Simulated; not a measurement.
AlPt3N (anti-perovskite, Pm-3m), a = b = c = 4.1341 Å, α = β = γ = 90.00°.

Relaxed with PBEsol.

Which orbitals make up the states near the Fermi level at the PBEsol level (PAW)?

Within 0.5 eV of the Fermi level: Pt 5d 55 %, Al 3s 13 %, N 2p 12 %, Al 3p 10 %, Pt 6s 8 %. Projections are on Löwdin-orthogonalised atomic valence shells; empty p or d shells of many metals are not among them.

Tabulate the density of states.

States/eV per cell of 5 atoms, in 0.25 eV bins, energy from the Fermi level.

```tsv
E (eV)	total	Pt 5d	Al 3p	N 2p
-7.85	1.87	0.70	0.08	0.77
-7.60	2.46	1.01	0.07	0.97
-7.35	4.61	2.07	0.11	1.09
-7.10	3.79	1.61	0.08	1.01
-6.85	1.60	0.66	0.03	0.62
-6.60	0.85	0.39	0.07	0.29
-6.35	0.81	0.41	0.14	0.13
-6.10	1.04	0.56	0.23	0.05
-5.85	2.70	1.79	0.47	0.08
-5.60	4.51	3.22	0.62	0.22
-5.35	8.23	6.04	1.14	0.47
-5.10	6.80	5.52	0.78	0.22
-4.85	4.13	3.47	0.40	0.07
-4.60	3.61	3.11	0.30	0.04
-4.35	4.59	4.07	0.29	0.04
-4.10	4.16	3.83	0.19	0.02
-3.85	5.19	4.75	0.17	0.10
-3.60	7.52	6.63	0.34	0.23
-3.35	5.12	4.31	0.37	0.12
-3.10	6.07	5.35	0.34	0.06
-2.85	3.67	3.40	0.14	0.03
-2.60	7.47	7.10	0.08	0.09
-2.35	6.44	6.18	0.05	0.04
-2.10	3.96	3.63	0.10	0.04
-1.85	2.28	2.02	0.06	0.03
-1.60	2.06	1.89	0.02	0.07
-1.35	3.01	2.70	0.03	0.22
-1.10	3.85	3.40	0.06	0.26
-0.85	4.46	3.64	0.15	0.41
-0.60	4.79	3.38	0.24	0.75
-0.35	3.49	2.44	0.28	0.44
-0.10	2.21	1.31	0.20	0.28
0.15	2.76	1.16	0.35	0.31
0.40	2.53	0.99	0.27	0.29
0.65	2.07	0.80	0.13	0.22
0.90	1.40	0.45	0.21	0.14
1.15	1.19	0.33	0.35	0.10
1.40	1.91	0.55	0.52	0.15
1.65	3.04	0.93	0.74	0.26
1.90	3.27	0.98	0.87	0.32
2.15	1.71	0.47	0.61	0.20
2.40	2.57	0.64	1.01	0.29
2.65	1.66	0.38	0.69	0.16
2.90	2.78	0.63	0.89	0.36
3.15	2.28	0.48	0.76	0.29
3.40	1.78	0.38	0.57	0.24
3.65	0.94	0.22	0.26	0.16
3.90	1.15	0.18	0.33	0.12
4.15	2.05	0.28	0.49	0.18
4.40	2.64	0.37	0.50	0.27
4.65	1.79	0.26	0.41	0.21
```

The start of the workflow was typed in or built on a structure type; neither database checked (COD, Materials Project) lists it. Its standing as an ambient phase is unchecked. Symmetry was held in the PBEsol relaxation. At this level the phase is dynamically unstable (imaginary phonons). The run is not spin-polarised. The volume moved by 18 % from the start of the relaxation. Its formation energy is positive at this level, so the cell may be metastable or incomplete. Spin–orbit coupling is left out wherever it is not named.

Potentials: the earlier of the program's two PAW sets. The files were generated under PBE; for other functionals the program regenerates the frozen cores, and for LDA and PBEsol the local potential too.
